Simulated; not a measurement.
Input:

Input:
```yaml
crystal:
  lattice:
    - [0.0, 1.9495087742, 1.9495087742]
    - [1.9495087742, 0.0, 1.9495087742]
    - [1.9495087742, 1.9495087742, 0.0]
  atoms:
    - { symbol: Pd, position: [0.0, 0.0, 0.0] }
kpoints:
  mp_grid: { grid: [18, 18, 18] }
hamiltonian:
  xc: r2scan
  dispersion: d4
  pseudopotentials: { kind: paw }
scf:
  occupations: { method: gaussian, width: 0.1 }
relax:
  f_tol: 0.002
  max_steps: 60
  cell: { stress_tol: 0.015 }
output: { eigenvalues: true }
```

Output (shortened):

```
Pseudopotential: Pd, paw, valence charge 18
Functional definition: r2SCAN
Crystal: 1 atoms, lattice volume = 14.819 Å³
Basis set: ecut = 500 eV, 339 PW (Γ), exchange–correlation on 96×96×96 points (64 copies of the dense FFT grid, shifted against one another)
Bands: 13, of which v1, the nominal top of the filled ones, is band 9 counted from 1 (8 counted from 0)
Symmetry: 48 space group operations
Space group: Fm-3m (ITA 225), of the structure as read, at distance tolerance 2.5e-5 Å
k-points: 195 of 5832
SCF iter   1: F=—  HF=-6985.905432 eV  |F-HF|=—  |Δ(HF+E_count)|=         —  Δρ=2.05e-2  dr2=4.48e-2  dr2_τ=9.72e-3  ethr=1.77e-3  ⟨swp⟩=5.2  Hψ=14941  notcnv=0
preconditioner: auto → none
SCF iter   2: F=—  HF=-6985.912207 eV  |F-HF|=—  |Δ(HF+E_count)|=   6.78e-3  Δρ=9.15e-3  dr2=4.30e-3  dr2_τ=1.04e-3  ethr=2.49e-4  ⟨swp⟩=1.9  Hψ=4417  notcnv=0
SCF iter   3: F=—  HF=-6985.913911 eV  |F-HF|=—  |Δ(HF+E_count)|=   1.70e-3  Δρ=4.43e-3  dr2=2.62e-3  dr2_τ=1.34e-4  ethr=2.39e-5  ⟨swp⟩=2.0  Hψ=4145  notcnv=0
SCF iter   4: F=—  HF=-6985.913513 eV  |F-HF|=—  |Δ(HF+E_count)|=   3.97e-4  Δρ=9.73e-4  dr2=1.42e-4  dr2_τ=3.99e-6  ethr=1.45e-5  ⟨swp⟩=2.2  Hψ=3339  notcnv=0
SCF iter   5: F=—  HF=-6985.913526 eV  |F-HF|=—  |Δ(HF+E_count)|=   1.24e-5  Δρ=3.64e-4  dr2=1.61e-5  dr2_τ=9.58e-7  ethr=7.89e-7  ⟨swp⟩=2.1  Hψ=3707  notcnv=0
SCF iter   6: F=—  HF=-6985.913528 eV  |F-HF|=—  |Δ(HF+E_count)|=   1.88e-6  Δρ=1.44e-4  dr2=2.67e-6  dr2_τ=1.01e-7  ethr=8.94e-8  ⟨swp⟩=1.4  Hψ=2904  notcnv=0
SCF iter   7: F=—  HF=-6985.913527 eV  |F-HF|=—  |Δ(HF+E_count)|=   5.20e-7  Δρ=4.15e-5  dr2=2.33e-7  dr2_τ=6.99e-9  ethr=1.49e-8  ⟨swp⟩=2.1  Hψ=3637  notcnv=0
SCF iter   8: F=-6985.913527 eV  HF=-6985.913527 eV  |F-HF|=1.11e-8  |Δ(HF+E_count)|=   4.07e-8  Δρ=1.13e-5  dr2=1.66e-8  dr2_τ=5.88e-10  ethr=5.56e-10  ⟨swp⟩=4.2  Hψ=8163  notcnv=0
SCF 1 converged in 8 iterations: F = -6985.913527 eV  dr2 = 1.66e-8
relax step   1: F+E_penalty+E_count = -6985.91352710 eV  Δ(F+E_penalty+E_count) = +0.000e0 eV  max|allowed force component| = 0.000e0 eV/Å  Δτ_max = 0.0000 Å  P = -0.378 GPa  Ω = 14.819 Å³  (8 SCF iters, dr2 threshold 1.00e-7 eV, accepted)
Crystal: 1 atoms, lattice volume = 14.768 Å³
iter 1 solved again at ethr=3.57e-7 eV; its pass at ethr=3.10e-3 eV (dr2=6.43e-5 eV) is discarded
SCF iter   1: F=—  HF=-6985.913257 eV  |F-HF|=—  |Δ(HF+E_count)|=         —  Δρ=6.87e-4  dr2=7.13e-5  dr2_τ=2.61e-4  ethr=3.57e-7  ⟨swp⟩=2.4  Hψ=16365  notcnv=0
preconditioner: auto → none
SCF iter   2: F=—  HF=-6985.913652 eV  |F-HF|=—  |Δ(HF+E_count)|=   3.95e-4  Δρ=7.20e-4  dr2=6.34e-5  dr2_τ=5.85e-6  ethr=3.57e-7  ⟨swp⟩=2.1  Hψ=3886  notcnv=0
SCF iter   3: F=—  HF=-6985.913634 eV  |F-HF|=—  |Δ(HF+E_count)|=   1.76e-5  Δρ=2.26e-4  dr2=5.07e-6  dr2_τ=3.81e-7  ethr=3.52e-7  ⟨swp⟩=2.3  Hψ=3514  notcnv=0
SCF iter   4: F=—  HF=-6985.913634 eV  |F-HF|=—  |Δ(HF+E_count)|=   5.98e-7  Δρ=1.05e-4  dr2=1.63e-6  dr2_τ=6.07e-8  ethr=2.82e-8  ⟨swp⟩=2.1  Hψ=3939  notcnv=0
SCF iter   5: F=—  HF=-6985.913633 eV  |F-HF|=—  |Δ(HF+E_count)|=   2.69e-7  Δρ=5.76e-5  dr2=4.83e-7  dr2_τ=1.26e-8  ethr=9.04e-9  ⟨swp⟩=1.0  Hψ=2535  notcnv=0
SCF iter   6: F=—  HF=-6985.913633 eV  |F-HF|=—  |Δ(HF+E_count)|=   7.20e-8  Δρ=3.23e-5  dr2=1.51e-7  dr2_τ=4.71e-9  ethr=2.68e-9  ⟨swp⟩=1.0  Hψ=2535  notcnv=0
SCF iter   7: F=-6985.913633 eV  HF=-6985.913633 eV  |F-HF|=2.59e-8  |Δ(HF+E_count)|=   2.59e-8  Δρ=1.61e-5  dr2=3.73e-8  dr2_τ=1.29e-9  ethr=5.56e-10  ⟨swp⟩=3.7  Hψ=7041  notcnv=0
SCF 2 converged in 7 iterations: F = -6985.913633 eV  dr2 = 3.73e-8
relax step   2: F+E_penalty+E_count = -6985.91363331 eV  Δ(F+E_penalty+E_count) = -1.062e-4 eV  max|allowed force component| = 0.000e0 eV/Å  Δτ_max = 0.0000 Å  P = +0.285 GPa  Ω = 14.768 Å³  energy of the carried Pulay correction = +9.097e-5 eV  (7 SCF iters, …
Crystal: 1 atoms, lattice volume = 14.789 Å³
iter 1 solved again at ethr=5.69e-8 eV; its pass at ethr=3.10e-3 eV (dr2=1.03e-5 eV) is discarded
SCF iter   1: F=—  HF=-6985.913543 eV  |F-HF|=—  |Δ(HF+E_count)|=         —  Δρ=2.76e-4  dr2=1.16e-5  dr2_τ=4.87e-5  ethr=5.69e-8  ⟨swp⟩=2.7  Hψ=16474  notcnv=0
preconditioner: auto → none
SCF iter   2: F=—  HF=-6985.913617 eV  |F-HF|=—  |Δ(HF+E_count)|=   7.34e-5  Δρ=3.04e-4  dr2=1.14e-5  dr2_τ=1.01e-6  ethr=5.69e-8  ⟨swp⟩=2.1  Hψ=3920  notcnv=0
SCF iter   3: F=—  HF=-6985.913614 eV  |F-HF|=—  |Δ(HF+E_count)|=   3.11e-6  Δρ=1.00e-4  dr2=1.03e-6  dr2_τ=7.46e-8  ethr=5.69e-8  ⟨swp⟩=2.4  Hψ=3565  notcnv=0
SCF iter   4: F=—  HF=-6985.913614 eV  |F-HF|=—  |Δ(HF+E_count)|=   1.31e-7  Δρ=4.66e-5  dr2=3.20e-7  dr2_τ=1.18e-8  ethr=5.71e-9  ⟨swp⟩=2.2  Hψ=3944  notcnv=0
SCF iter   5: F=-6985.913614 eV  HF=-6985.913614 eV  |F-HF|=6.69e-8  |Δ(HF+E_count)|=   5.29e-8  Δρ=2.59e-5  dr2=9.78e-8  dr2_τ=2.55e-9  ethr=5.56e-10  ⟨swp⟩=3.6  Hψ=7112  notcnv=0
SCF 3 converged in 5 iterations: F = -6985.913614 eV  dr2 = 9.78e-8
relax step   3: F+E_penalty+E_count = -6985.91361354 eV  Δ(F+E_penalty+E_count) = +1.977e-5 eV  max|allowed force component| = 0.000e0 eV/Å  Δτ_max = 0.0000 Å  P = -0.001 GPa  Ω = 14.789 Å³  energy of the carried Pulay correction = +5.191e-5 eV  (5 SCF iters, …
Crystal: 1 atoms, lattice volume = 14.789 Å³
iter 1 solved again at ethr=3.97e-8 eV; its pass at ethr=3.10e-3 eV (dr2=7.14e-6 eV) is discarded
SCF iter   1: F=—  HF=-6985.913555 eV  |F-HF|=—  |Δ(HF+E_count)|=         —  Δρ=2.86e-5  dr2=1.04e-7  dr2_τ=1.57e-8  ethr=3.97e-8  ⟨swp⟩=2.3  Hψ=20728  notcnv=0
preconditioner: auto → none
SCF iter   2: F=—  HF=-6985.913555 eV  |F-HF|=—  |Δ(HF+E_count)|=   2.80e-7  Δρ=1.31e-5  dr2=1.59e-8  dr2_τ=4.81e-9  ethr=5.80e-10  ⟨swp⟩=2.3  Hψ=4031  notcnv=0
SCF iter   3: F=—  HF=-6985.913555 eV  |F-HF|=—  |Δ(HF+E_count)|=   2.88e-9  Δρ=4.23e-6  dr2=5.71e-10  dr2_τ=5.90e-10  ethr=8.81e-11  ⟨swp⟩=2.1  Hψ=3494  notcnv=0
SCF iter   4: F=—  HF=-6985.913555 eV  |F-HF|=—  |Δ(HF+E_count)|=   1.22e-9  Δρ=6.05e-7  dr2=3.45e-11  dr2_τ=5.59e-12  ethr=3.17e-12  ⟨swp⟩=2.2  Hψ=4168  notcnv=0
SCF iter   5: F=-6985.913555 eV  HF=-6985.913555 eV  |F-HF|=1.82e-12  |Δ(HF+E_count)|=  1.82e-12  Δρ=8.52e-8  dr2=6.93e-13  dr2_τ=9.14e-14  ethr=1.00e-12  ⟨swp⟩=3.3  Hψ=10402  notcnv=0
SCF 4 converged in 5 iterations: F = -6985.913555 eV  dr2 = 6.93e-13
relax step   4: F+E_penalty+E_count = -6985.91355481 eV  Δ(F+E_penalty+E_count) = +5.873e-5 eV  max|allowed force component| = 0.000e0 eV/Å  Δτ_max = 0.0000 Å  P = -0.004 GPa  Ω = 14.789 Å³  stress off target by 3.64e-3 GPa  SCF on the basis re-selected at …
basis re-selected at this cell: Δ(F+E_penalty+E_count) = +5.873e-5 eV, ΔP = -0.002 GPa vs the last step
SCF converged after 5 iterations
Stability not checked: this state was not tested for a lower state beside it, because too few of the mixer's solves of this state at the end of the SCF gave a …
Free energy (F): -6985.913555 eV
Harris-Foulkes:  -6985.913555 eV  (|F-HF|=1.82e-12)
Internal energy: -6985.902774 eV  (E = F + TS)
E sigma→0 (E₀):  -6985.908165 eV
Entropy (-TS):   -0.010781 eV (-10.781 meV/atom)
Fermi energy:    19.519016 eV
--- Per-component energies (eV) ---
  E_band       = -155.566036
  E_kinetic    = 515.465846
  E_local      = -1756.698757  (includes V_loc(G=0)·N_el)
  E_nonlocal   = 217.674130
  E_hartree    = 715.600128
  E_xc         = -160.355778
  E_vxc        = -232.554966  (∫ρ·V_xc dr)
  E_paw        = -3772.093701  (= ΣΔE_a)
  E_vpaw       = -347.742389  (= ΣTr[D̂ρ^β])
  E_aug_tail   = 0.000111  (compensation charges beyond the density's cutoff)
  E_vtau       = 17.089690  (kinetic-family band-sum trace: ∫τ·v_τ [+ j·A + Jᵃ·Aᵃ] dr)
  E_ewald      = -2744.874062
  E_disp       = -0.168603  (pairwise vdW)
  E_core_change = -0.452087  (= ΣΔE_core)
  E_smearing   = -0.010781  (= −TS)
  E_closure    = 0.000000  (closes the sum)
  Σ components = -6985.913555   (vs F -6985.913555, Δ=0.00e0)
  [band-id]    e_kinetic+e_local+e_nonlocal+2·e_hartree+e_vxc+e_vpaw+e_augmentation_tail+e_vtau = -155.566080   (vs E_band -155.566036, Δ=-4.38e-5)
--- Forces (eV/Å), atoms counted from 1 ---
  atom   1  Pd     0.00000000     0.00000000     0.00000000
  max |Σ_I F_I| component: 0.0 eV/Å
--- Stress (GPa, compression-positive) ---
       -0.003639       0.000000       0.000000
        0.000000      -0.003639       0.000000
        0.000000       0.000000      -0.003639
  P = ⅓ Tr σ = -0.0036 GPa (-0.036 kbar)
--- Band table (eV; the first three rows and the last of 195) ---
  k-point 0: bands = ["-66.9125", "-31.5743", "-31.5743", "-31.5743", "12.4101", "16.6228", "16.6228", "16.6228", "18.2195", "18.2195", "37.2864", "42.1955", "42.1955"]
  k-point 1: bands = ["-66.9107", "-31.5876", "-31.5763", "-31.5763", "12.5268", "16.5820", "16.6630", "16.6630", "18.2001", "18.2001", "37.4099", "41.4648", "42.3296"]
  k-point 2: bands = ["-66.9058", "-31.6255", "-31.5817", "-31.5817", "12.8631", "16.4820", "16.7678", "16.7678", "18.1607", "18.1607", "37.6904", "39.9424", "42.7144"]
  k-point 194: bands = ["-66.8360", "-31.8795", "-31.8370", "-31.7380", "15.0694", "15.7190", "16.4894", "18.1907", "19.8290", "28.1620", "29.7062", "30.4766", "31.7764"]
--- Relaxed structure (3 steps of the walk, 3 accepted, 1 SCFs on fresh bases) ---
  F+E_penalty+E_count = -6985.91355481 eV   max|allowed force component| = 0.000e0 eV/Å   (the final SCF, on the basis selected at the relaxed cell)
  cell:  # Å, volume = 14.7894 Å³
    - [0.0, 1.9482319923353106, 1.9482319923353106]
    - [1.9482319923353106, 0.0, 1.9482319923353106]
    - [1.9482319923353106, 1.9482319923353106, 0.0]
  atoms:
    - { symbol: Pd, position: [0.0, 0.0, 0.0] }
```

Cost: about 21 core-seconds (a rough figure) on shared cores.

The cell was relaxed with r²SCAN+D4 under the symmetry of its start. No spin polarisation was allowed. The pairwise dispersion correction was not fitted to metals. Scalar-relativistic: spin–orbit coupling is off unless named, which matters more the heavier the elements.

Potentials: the later of the program's two PAW sets.

The program is a plane-wave DFT code.
